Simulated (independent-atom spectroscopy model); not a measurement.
# Angle-resolved photoemission from 0.44 nm Pt on InP

Simulated: angle-resolved photoelectron peak ratio of a uniform film on a substrate, with effective attenuation lengths from TPP-2M inelastic mean free paths (nominal band gaps) corrected for elastic scattering by the single-scattering albedo, Dirac-Hartree-Slater cross sections, magic-angle geometry in the dipole approximation. Angles are from the surface normal. Film Pt (20.31 g/cm³) on InP (4.81 g/cm³), photon energy 1253.6 eV, peaks Pt 4d5/2 (film) and In 3d5/2 (substrate).

Attenuation lengths: 0.875 nm for the film peak in the film, 0.790 nm for the substrate peak in the film and 1.61 nm in the substrate.

The ratio is R = R∞·[1 − exp(−d/(L_f cos θ))]/exp(−d/(L_s cos θ)), with L_f and L_s the first two lengths and R∞ = 1.226 the ratio of the bulk signals, which holds the third.

```tsv
emission angle (°)	film/substrate ratio
0	0.846
10	0.863
20	0.919
30	1.03
40	1.22
45	1.37
50	1.58
55	1.89
```
